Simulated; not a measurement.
The relaxed structure here is a generated cell of TiSi2: the first start was made by a random draw of sites in a space group, and the end was not matched to a known phase here, so it may be hypothetical. Known forms of TiSi2 include space group No. 63, 70.

One stationary structure of TiSi2. Space group P4/mmm (No. 123). Computed with PBE (plane waves to 420 eV, PAW, scalar-relativistic).

```cif
data_Si2Ti
_chemical_formula_sum 'Si2 Ti1'
_space_group_name_H-M_alt 'P 1'
_space_group_IT_number 1
_cell_length_a 3.39622
_cell_length_b 3.39622
_cell_length_c 4.84979
_cell_angle_alpha 90.000
_cell_angle_beta 90.000
_cell_angle_gamma 90.000
loop_
_space_group_symop_operation_xyz
  'x, y, z'
loop_
_atom_site_label
_atom_site_type_symbol
_atom_site_fract_x
_atom_site_fract_y
_atom_site_fract_z
_atom_site_occupancy
Si1 Si 0.50000 0.50000 0.00000 1
Si2 Si 0.00000 0.00000 0.00000 1
Ti1 Ti 0.00000 0.00000 0.50000 1
```

```yaml
volume_per_atom: 18.65 Å³
band_gap: zero (metallic)
Density of states at the Fermi level: about 0.99 states/eV/atom (0.05 eV Fermi–Dirac broadening, 14×14×10 k-mesh)
shortest_distances: Si–Si 2.40 Å; Si–Ti 2.42 Å; Ti–Ti 3.40 Å
k-mesh: 14×14×10
```

No spin polarisation in the result. A magnetic state may lie lower.

The run could not lose the symmetry of its start: the end is stationary, and may be a saddle point rather than a minimum.

All atoms sit on sites fixed by symmetry, so only the cell could relax.
